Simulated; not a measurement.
# PaSb (NiAs-type structure)

Computed with an electronic-structure code (plane waves, PAW, 420 eV cutoff): PBE, scalar-relativistic, collinear spin, 10×10×6 k-mesh, Gaussian smearing of 0.05 eV; PAW files: the program's generated set soft_2.

```
Pa Sb
1.0
     4.38292    0.00000    0.00000
    -2.19146    3.79572    0.00000
     0.00000    0.00000    7.28440
Pa Sb
2 2
Direct
  0.00000 0.00000 0.00000
  0.00000 0.00000 0.50000
  0.33333 0.66667 0.25000
  0.66667 0.33333 0.75000
```

This is a trial structure: such lanthanide and actinide compounds mostly take the rock-salt structure.

Magnetic state: ferromagnetic, site spin moments Pa 0.18 μB.

Q: Which orbitals carry the states at the Fermi level, and how many states are there?

A: Within 0.1 eV of it: Pa 5f 81 %, Pa 6d 16 % (shares among the projected shells). The Fermi level sits on a steep edge: the density of states is 8.0, 9.0 and 14.1 states/eV per cell at −0.1, 0 and +0.1 eV.

Density of states (tetrahedra, averaged over 0.3 eV; states/eV per cell of 4 atoms; energy in eV from the Fermi level; projections on Löwdin-orthogonalised atomic orbitals, summed over sites):

| E | total | Pa 5f up | Pa 5f down | Sb 5p | Pa 6d up | Pa 6d down |
| --- | --- | --- | --- | --- | --- | --- |
| -4.90 | 0.0 | 0.0 | 0.0 | 0.0 | 0.0 | 0.0 |
| -4.60 | 0.4 | 0.0 | 0.0 | 0.2 | 0.1 | 0.1 |
| -4.30 | 1.3 | 0.0 | 0.0 | 0.6 | 0.2 | 0.2 |
| -4.00 | 2.5 | 0.0 | 0.0 | 1.2 | 0.4 | 0.3 |
| -3.70 | 3.2 | 0.1 | 0.1 | 1.6 | 0.4 | 0.5 |
| -3.40 | 3.5 | 0.1 | 0.1 | 1.8 | 0.6 | 0.6 |
| -3.10 | 2.6 | 0.1 | 0.1 | 1.3 | 0.5 | 0.5 |
| -2.80 | 4.7 | 0.1 | 0.1 | 2.2 | 1.0 | 1.0 |
| -2.50 | 4.8 | 0.2 | 0.2 | 2.3 | 0.9 | 1.0 |
| -2.20 | 5.6 | 0.3 | 0.3 | 2.9 | 0.9 | 0.9 |
| -1.90 | 4.9 | 0.4 | 0.4 | 2.6 | 0.6 | 0.6 |
| -1.60 | 5.3 | 0.6 | 0.6 | 2.8 | 0.5 | 0.6 |
| -1.30 | 1.0 | 0.1 | 0.1 | 0.6 | 0.1 | 0.1 |
| -1.00 | 1.7 | 0.2 | 0.1 | 0.3 | 0.6 | 0.5 |
| -0.70 | 2.1 | 0.3 | 0.3 | 0.1 | 0.7 | 0.7 |
| -0.40 | 3.1 | 1.0 | 0.5 | 0.1 | 0.8 | 0.7 |
| -0.10 | 8.3 | 3.5 | 2.5 | 0.1 | 0.9 | 1.0 |
| 0.20 | 23.6 | 11.6 | 9.8 | 0.1 | 0.9 | 1.0 |
| 0.50 | 31.5 | 13.7 | 15.5 | 0.2 | 0.9 | 1.0 |
| 0.80 | 17.2 | 9.0 | 6.2 | 0.6 | 0.6 | 0.5 |
| 1.10 | 8.8 | 1.8 | 5.4 | 0.3 | 0.7 | 0.5 |
| 1.40 | 6.8 | 1.4 | 1.7 | 0.5 | 1.6 | 1.5 |
| 1.70 | 3.6 | 0.4 | 0.7 | 0.2 | 1.0 | 1.1 |
| 2.00 | 2.6 | 0.2 | 0.3 | 0.1 | 0.9 | 0.9 |
| 2.30 | 2.9 | 0.2 | 0.2 | 0.2 | 1.0 | 1.0 |
| 2.60 | 4.3 | 0.2 | 0.3 | 0.5 | 1.5 | 1.4 |
| 2.90 | 5.1 | 0.2 | 0.2 | 0.6 | 1.7 | 1.7 |
| 3.20 | 4.3 | 0.2 | 0.2 | 0.6 | 1.3 | 1.4 |
| 3.50 | 4.1 | 0.1 | 0.1 | 0.5 | 1.3 | 1.2 |
| 3.80 | 3.4 | 0.1 | 0.1 | 0.5 | 1.0 | 1.1 |
| 4.10 | 3.0 | 0.1 | 0.1 | 0.6 | 0.8 | 0.8 |
| 4.40 | 4.4 | 0.1 | 0.1 | 0.8 | 0.9 | 1.0 |
| 4.70 | 3.8 | 0.1 | 0.1 | 0.7 | 0.7 | 0.7 |
| 5.00 | 2.3 | 0.0 | 0.0 | 0.5 | 0.4 | 0.4 |
| 5.30 | 2.6 | 0.0 | 0.0 | 0.7 | 0.5 | 0.5 |
| 5.60 | 2.7 | 0.0 | 0.0 | 0.7 | 0.5 | 0.5 |
| 5.90 | 4.1 | 0.0 | 0.0 | 1.1 | 0.7 | 0.7 |

For elements this heavy, spin–orbit coupling would shift levels and gaps; it isn't included here. The run wasn't fully tested for a lower electronic state. Site moments are of spin, integrated over atomic spheres.

Time and hardware: the run behind this (4 atoms in its input, 3 SCF iterations) took 2.2 min of wall time on 2 threads of Intel Xeon Platinum 8488C (Sapphire Rapids). The command was `dft run input.yaml --threads 2 --pin off --max-ram 3072MiB --backend cpu --events-out ev --progress --plain --runs-dir out`. The host was shared, and the program was a development build.
